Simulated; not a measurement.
Input file for the program:

Input:
```yaml
crystal:
  lattice:
    - [2.9042261574, 0.0, 0.0]
    - [-1.4521130787, 2.5151336307, 0.0]
    - [0.0, 0.0, 7.4566579356]
  atoms:
    - { symbol: Re, position: [0.6666666667, 0.3333333333, 0.75] }
    - { symbol: Re, position: [0.3333333333, 0.6666666667, 0.25] }
    - { symbol: B, position: [0.6666666667, 0.3333333333, 0.451851793] }
    - { symbol: B, position: [0.3333333333, 0.6666666667, 0.548148207] }
    - { symbol: B, position: [0.3333333333, 0.6666666667, 0.951851793] }
    - { symbol: B, position: [0.6666666667, 0.3333333333, 0.048148207] }
kpoints:
  mp_grid: { grid: [16, 16, 6] }
hamiltonian:
  xc: r2scan
  pseudopotentials: { kind: paw }
scf:
  occupations: { method: gaussian, width: 0.05 }
relax:
  f_tol: 0.01
  max_steps: 60
  cell: { stress_tol: 0.03 }
output: { eigenvalues: true }
```

Output (shortened):

```
Pseudopotential: Re, paw, valence charge 15
Pseudopotential: B, paw, valence charge 3
Functional definition: r2SCAN
Crystal: 6 atoms, lattice volume = 54.467 Å³
Basis set: ecut = 500 eV, 1395 PW (Γ), exchange–correlation on 96×96×240 points (64 copies of the dense FFT grid, shifted against one another)
Bands: 27, of which v1, the nominal top of the filled ones, is band 21 counted from 1 (20 counted from 0)
Symmetry: 24 space group operations
Space group: P63/mmc (ITA 194), of the structure as read, at distance tolerance 3.8e-5 Å
k-points: 120 of 1536
SCF iter   1: F=—  HF=-22390.427585 eV  |F-HF|=—  |Δ(HF+E_count)|=         —  Δρ=1.17e-2  dr2=5.99e-2  dr2_τ=6.96e-1  ethr=1.77e-3  ⟨swp⟩=6.0  Hψ=14440  notcnv=0  defer=7
preconditioner: auto → Kerker (q_TF=auto, 2.613 Å⁻¹)
SCF iter   2: F=—  HF=-22390.582056 eV  |F-HF|=—  |Δ(HF+E_count)|=   1.54e-1  Δρ=6.07e-3  dr2=8.33e-3  dr2_τ=1.64e-3  ethr=1.43e-4  ⟨swp⟩=2.0  Hψ=6343  notcnv=0  defer=137
SCF iter   3: F=—  HF=-22390.585893 eV  |F-HF|=—  |Δ(HF+E_count)|=   3.84e-3  Δρ=1.90e-3  dr2=7.49e-4  dr2_τ=1.09e-4  ethr=1.98e-5  ⟨swp⟩=2.2  Hψ=4623  notcnv=0  defer=137
SCF iter   4: F=—  HF=-22390.586386 eV  |F-HF|=—  |Δ(HF+E_count)|=   4.94e-4  Δρ=2.68e-4  dr2=1.78e-5  dr2_τ=2.37e-6  ethr=1.78e-6  ⟨swp⟩=2.3  Hψ=4900  notcnv=0  defer=137
SCF iter   5: F=—  HF=-22390.586404 eV  |F-HF|=—  |Δ(HF+E_count)|=   1.72e-5  Δρ=3.96e-5  dr2=4.81e-7  dr2_τ=6.21e-8  ethr=4.24e-8  ⟨swp⟩=2.0  Hψ=5031  notcnv=0  defer=137
SCF iter   6: F=-22390.586404 eV  HF=-22390.586404 eV  |F-HF|=2.00e-8  |Δ(HF+E_count)|=   3.68e-7  Δρ=9.93e-6  dr2=3.41e-8  dr2_τ=7.31e-9  ethr=2.38e-10  ⟨swp⟩=10.1  Hψ=15567  notcnv=0
SCF 1 converged in 6 iterations: F = -22390.586404 eV  dr2 = 3.41e-8
relax step   1: F+E_penalty+E_count = -22390.58640406 eV  Δ(F+E_penalty+E_count) = +0.000e0 eV  max|allowed force component| = 2.063e-2 eV/Å  Δτ_max = 0.0000 Å  P = -0.063 GPa  Ω = 54.467 Å³  (6 SCF iters, dr2 threshold 1.00e-7 eV, accepted)
Crystal: 6 atoms, lattice volume = 54.435 Å³
Basis set: ecut = 500 eV, 1383 PW (Γ), exchange–correlation on 96×96×240 points (64 copies of the dense FFT grid, shifted against one another)
iter 1 solved again at ethr=1.15e-7 eV; its pass at ethr=3.10e-3 eV (dr2=4.81e-5 eV) is discarded
SCF iter   1: F=—  HF=-22390.586450 eV  |F-HF|=—  |Δ(HF+E_count)|=         —  Δρ=3.37e-4  dr2=4.77e-5  dr2_τ=2.24e-4  ethr=1.15e-7  ⟨swp⟩=3.1  Hψ=16968  notcnv=0
preconditioner: auto → Kerker (q_TF=auto, 2.613 Å⁻¹)
SCF iter   2: F=—  HF=-22390.586559 eV  |F-HF|=—  |Δ(HF+E_count)|=   1.08e-4  Δρ=1.52e-4  dr2=8.64e-6  dr2_τ=1.07e-6  ethr=1.14e-7  ⟨swp⟩=2.0  Hψ=5309  notcnv=0
SCF iter   3: F=—  HF=-22390.586558 eV  |F-HF|=—  |Δ(HF+E_count)|=   9.32e-7  Δρ=4.75e-5  dr2=1.01e-6  dr2_τ=1.37e-7  ethr=2.06e-8  ⟨swp⟩=2.0  Hψ=4677  notcnv=0
SCF iter   4: F=-22390.586558 eV  HF=-22390.586558 eV  |F-HF|=1.10e-9  |Δ(HF+E_count)|=   8.71e-8  Δρ=7.48e-6  dr2=1.80e-8  dr2_τ=1.49e-9  ethr=1.43e-9  ⟨swp⟩=5.3  Hψ=12984  notcnv=0
SCF 2 converged in 4 iterations: F = -22390.586558 eV  dr2 = 1.80e-8
relax step   2: F+E_penalty+E_count = -22390.58655769 eV  Δ(F+E_penalty+E_count) = -1.536e-4 eV  max|allowed force component| = 1.803e-2 eV/Å  Δτ_max = 0.0006 Å  P = -0.029 GPa  Ω = 54.435 Å³  energy of the carried Pulay correction = +6.785e-6 eV  (4 SCF …
Crystal: 6 atoms, lattice volume = 54.444 Å³
iter 1 solved again at ethr=1.37e-8 eV; its pass at ethr=3.10e-3 eV (dr2=5.76e-6 eV) is discarded
SCF iter   1: F=—  HF=-22390.586602 eV  |F-HF|=—  |Δ(HF+E_count)|=         —  Δρ=1.07e-4  dr2=5.94e-6  dr2_τ=2.35e-5  ethr=1.37e-8  ⟨swp⟩=3.1  Hψ=16550  notcnv=0
preconditioner: auto → Kerker (q_TF=auto, 2.613 Å⁻¹)
SCF iter   2: F=—  HF=-22390.586612 eV  |F-HF|=—  |Δ(HF+E_count)|=   1.08e-5  Δρ=5.37e-5  dr2=1.61e-6  dr2_τ=6.71e-8  ethr=1.37e-8  ⟨swp⟩=2.0  Hψ=5341  notcnv=0
SCF iter   3: F=-22390.586612 eV  HF=-22390.586612 eV  |F-HF|=4.63e-8  |Δ(HF+E_count)|=   3.85e-7  Δρ=1.29e-5  dr2=1.04e-7  dr2_τ=1.91e-8  ethr=1.12e-9  ⟨swp⟩=6.7  Hψ=13612  notcnv=0
SCF 3 converged in 3 iterations: F = -22390.586612 eV  dr2 = 1.04e-7
relax step   3: F+E_penalty+E_count = -22390.58661189 eV  Δ(F+E_penalty+E_count) = -5.420e-5 eV  max|allowed force component| = 1.174e-2 eV/Å  Δτ_max = 0.0001 Å  P = -0.031 GPa  Ω = 54.444 Å³  energy of the carried Pulay correction = +4.974e-6 eV  (3 SCF …
Crystal: 6 atoms, lattice volume = 54.440 Å³
iter 1 solved again at ethr=2.62e-8 eV; its pass at ethr=3.10e-3 eV (dr2=1.10e-5 eV) is discarded
SCF iter   1: F=—  HF=-22390.586626 eV  |F-HF|=—  |Δ(HF+E_count)|=         —  Δρ=1.01e-4  dr2=1.07e-5  dr2_τ=2.30e-6  ethr=2.62e-8  ⟨swp⟩=1.8  Hψ=13505  notcnv=0
preconditioner: auto → Kerker (q_TF=auto, 2.613 Å⁻¹)
SCF iter   2: F=—  HF=-22390.586625 eV  |F-HF|=—  |Δ(HF+E_count)|=   1.28e-6  Δρ=5.51e-5  dr2=2.72e-6  dr2_τ=1.22e-7  ethr=2.54e-8  ⟨swp⟩=1.0  Hψ=3241  notcnv=0
SCF iter   3: F=—  HF=-22390.586624 eV  |F-HF|=—  |Δ(HF+E_count)|=   7.84e-7  Δρ=1.32e-5  dr2=1.88e-7  dr2_τ=3.83e-8  ethr=6.47e-9  ⟨swp⟩=2.4  Hψ=4740  notcnv=0
SCF iter   4: F=-22390.586624 eV  HF=-22390.586624 eV  |F-HF|=1.24e-9  |Δ(HF+E_count)|=   5.18e-8  Δρ=2.74e-6  dr2=2.39e-9  dr2_τ=1.39e-10  ethr=3.67e-11  ⟨swp⟩=3.6  Hψ=14035  notcnv=0
SCF 4 converged in 4 iterations: F = -22390.586624 eV  dr2 = 2.39e-9
relax step   4: F+E_penalty+E_count = -22390.58662398 eV  Δ(F+E_penalty+E_count) = -1.209e-5 eV  max|allowed force component| = 4.716e-4 eV/Å  Δτ_max = 0.0005 Å  P = -0.003 GPa  Ω = 54.440 Å³  energy of the carried Pulay correction = +5.807e-6 eV  (4 SCF …
Crystal: 6 atoms, lattice volume = 54.440 Å³
iter 1 solved again at ethr=9.89e-9 eV; its pass at ethr=3.10e-3 eV (dr2=4.16e-6 eV) is discarded
SCF iter   1: F=—  HF=-22390.586616 eV  |F-HF|=—  |Δ(HF+E_count)|=         —  Δρ=3.43e-6  dr2=2.65e-9  dr2_τ=3.42e-9  ethr=9.89e-9  ⟨swp⟩=4.1  Hψ=25372  notcnv=0
preconditioner: auto → Kerker (q_TF=auto, 2.613 Å⁻¹)
SCF iter   2: F=—  HF=-22390.586615 eV  |F-HF|=—  |Δ(HF+E_count)|=   9.52e-8  Δρ=1.99e-6  dr2=1.06e-9  dr2_τ=1.96e-10  ethr=6.30e-12  ⟨swp⟩=2.6  Hψ=5766  notcnv=0
SCF iter   3: F=—  HF=-22390.586615 eV  |F-HF|=—  |Δ(HF+E_count)|=  8.88e-10  Δρ=4.32e-7  dr2=8.26e-11  dr2_τ=1.46e-11  ethr=2.53e-12  ⟨swp⟩=2.1  Hψ=4649  notcnv=0
SCF iter   4: F=-22390.586615 eV  HF=-22390.586615 eV  |F-HF|=2.55e-11  |Δ(HF+E_count)|=  2.91e-11  Δρ=1.02e-7  dr2=3.76e-12  dr2_τ=4.33e-13  ethr=1.00e-12  ⟨swp⟩=7.3  Hψ=16489  notcnv=0
SCF 5 converged in 4 iterations: F = -22390.586615 eV  dr2 = 3.76e-12
relax step   5: F+E_penalty+E_count = -22390.58661543 eV  Δ(F+E_penalty+E_count) = +8.552e-6 eV  max|allowed force component| = 4.835e-4 eV/Å  Δτ_max = 0.0000 Å  P = -0.003 GPa  Ω = 54.440 Å³  stress off target by 2.79e-3 GPa  SCF on the basis re-selected at …
basis re-selected at this cell: Δ(F+E_penalty+E_count) = +8.552e-6 eV, ΔP =  0.000 GPa vs the last step
the relaxation is at rest under the 24 symmetry operations that the run kept from its start: a minimum is not shown …
SCF converged after 4 iterations
Stability not checked: this state was not tested for a lower state beside it, because too few of the mixer's solves of this state at the end of the SCF gave a …
Free energy (F): -22390.586615 eV
Harris-Foulkes:  -22390.586615 eV  (|F-HF|=2.55e-11)
Internal energy: -22390.584356 eV  (E = F + TS)
E sigma→0 (E₀):  -22390.585486 eV
Entropy (-TS):   -0.002259 eV (-0.377 meV/atom)
Fermi energy:    18.326291 eV
--- Per-component energies (eV) ---
  E_band       = -222.366602
  E_kinetic    = 1285.300383
  E_local      = -2109.659901  (includes V_loc(G=0)·N_el)
  E_nonlocal   = 140.265269
  E_hartree    = 781.794624
  E_xc         = -903.008818
  E_vxc        = -851.275267  (∫ρ·V_xc dr)
  E_paw        = -17697.908630  (= ΣΔE_a)
  E_vpaw       = -293.979599  (= ΣTr[D̂ρ^β])
  E_aug_tail   = -0.000077  (compensation charges beyond the density's cutoff)
  E_vtau       = 43.393317  (kinetic-family band-sum trace: ∫τ·v_τ [+ j·A + Jᵃ·Aᵃ] dr)
  E_ewald      = -3886.351697
  E_core_change = -1.015509  (= ΣΔE_core)
  E_smearing   = -0.002259  (= −TS)
  E_closure    = 0.000000  (closes the sum)
  Σ components = -22390.586615   (vs F -22390.586615, Δ=0.00e0)
  [band-id]    e_kinetic+e_local+e_nonlocal+2·e_hartree+e_vxc+e_vpaw+e_augmentation_tail+e_vtau = -222.366626   (vs E_band -222.366602, Δ=-2.44e-5)
--- Forces (eV/Å), atoms counted from 1 ---
  atom   1  Re     0.00000000     0.00000000     0.00000000
  atom   2  Re     0.00000000     0.00000000     0.00000000
  atom   3  B      0.00000000     0.00000000    -0.00048349
  atom   4  B      0.00000000     0.00000000     0.00048349
  atom   5  B      0.00000000     0.00000000    -0.00048349
  atom   6  B      0.00000000     0.00000000     0.00048349
  max |Σ_I F_I| component: 1.27e-17 eV/Å
--- Stress (GPa, compression-positive) ---
       -0.002768       0.000000       0.000000
        0.000000      -0.002768       0.000000
        0.000000       0.000000      -0.002793
  P = ⅓ Tr σ = -0.0028 GPa (-0.028 kbar)
--- Band table (eV; the first three rows and the last of 120) ---
  k-point 0: bands = ["-63.7198", "-63.7196", "-25.1926", "-25.1620", "-24.7119", "-24.7119", "-24.7099", "-24.7099", "3.3193", "5.6604", "7.8768", "11.0871", "14.6270", "14.6797", "15.5772", "15.5772", "15.9233", "15.9233", "16.0865", "16.0865", "18.5210", …
  k-point 1: bands = ["-63.7198", "-63.7196", "-25.1905", "-25.1641", "-24.7117", "-24.7117", "-24.7100", "-24.7100", "3.4156", "5.3395", "8.2586", "10.9396", "14.6194", "14.6601", "15.5696", "15.5696", "15.7607", "15.7607", "16.3492", "16.3492", "18.3035", …
  k-point 2: bands = ["-63.7198", "-63.7196", "-25.1850", "-25.1697", "-24.7114", "-24.7114", "-24.7104", "-24.7104", "3.6989", "4.7320", "9.0323", "10.5074", "14.6045", "14.6224", "15.5573", "15.5573", "15.6271", "15.6271", "16.7725", "16.7725", "17.8204", …
  k-point 119: bands = ["-63.6702", "-63.6702", "-25.1842", "-25.1842", "-25.1042", "-25.1042", "-25.0630", "-25.0630", "8.6281", "8.6281", "10.3021", "10.3021", "11.0602", "11.0602", "13.3704", "13.3704", "14.0439", "14.0439", "15.6002", "15.6002", …
--- Relaxed structure (4 steps of the walk, 4 accepted, 1 SCFs on fresh bases) ---
  F+E_penalty+E_count = -22390.58661543 eV   max|allowed force component| = 4.835e-4 eV/Å   (the final SCF, on the basis selected at the relaxed cell)
  cell:  # Å, volume = 54.4398 Å³
    - [2.9023628908465353, 0.0, 0.0]
    - [-1.4511814454232677, 2.5135199944743416, 0.0]
    - [0.0, 0.0, 7.4624737410392585]
  atoms:
    - { symbol: Re, position: [0.6666666666666667, 0.33333333333333337, 0.7500000000000001] }
    - { symbol: Re, position: [0.33333333333333337, 0.6666666666666667, 0.25000000000000006] }
    - { symbol: B, position: [0.6666666666666667, 0.33333333333333337, 0.4520070506423098] }
    - { symbol: B, position: [0.33333333333333337, 0.6666666666666667, 0.5479929493576904] }
    - { symbol: B, position: [0.33333333333333337, 0.6666666666666667, 0.9520070506423097] }
    - { symbol: B, position: [0.6666666666666667, 0.33333333333333337, 0.04799294935769028] }
```

Cost: very roughly 70 core-seconds on shared cores.

Space group P6_3/mmc. The first step of the workflow began from a Materials Project structure, measured or hypothetical; the Crystallography Open Database files this formula in space group No. 194, but the cells were not matched. Whether it is the stable phase at ambient conditions was not checked. The cell was relaxed with r²SCAN under the symmetry of its start; whether a distortion lowers the energy is not shown. No spin polarisation was allowed. Scalar-relativistic: spin–orbit coupling is off unless named, which matters more the heavier the elements.

Potentials: the later of the program's two PAW sets.

The program is a plane-wave DFT code.
